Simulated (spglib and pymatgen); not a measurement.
Space group F-43m (No. 216); a = b = c = 5.9393 Å, α = β = γ = 90.00°

```csv
atom,site,symmetry,x,y,z
Hg,4a,-43m,0.0000,0.0000,0.0000
S,4c,-43m,0.2500,0.2500,0.2500
```

Question: Describe the stacking of atomic layers parallel to (111) and the surface mesh of an ideal cut.

Answer: Surface mesh 4.200 Å × 4.200 Å, angle 120.0°, area 15.27 Å². The stacking repeats (up to a lateral shift) every 3.429 Å. Layers (atoms within 0.1 Å grouped), per mesh:

```tsv
layer	height (Å)	atoms	gap to next (Å)
1	0.00	S	0.86
2	0.86	Hg	2.57
```

Structure: Materials Project mp-1123, relaxed with DFT. Worked out with spglib and pymatgen to 0.01 Å.
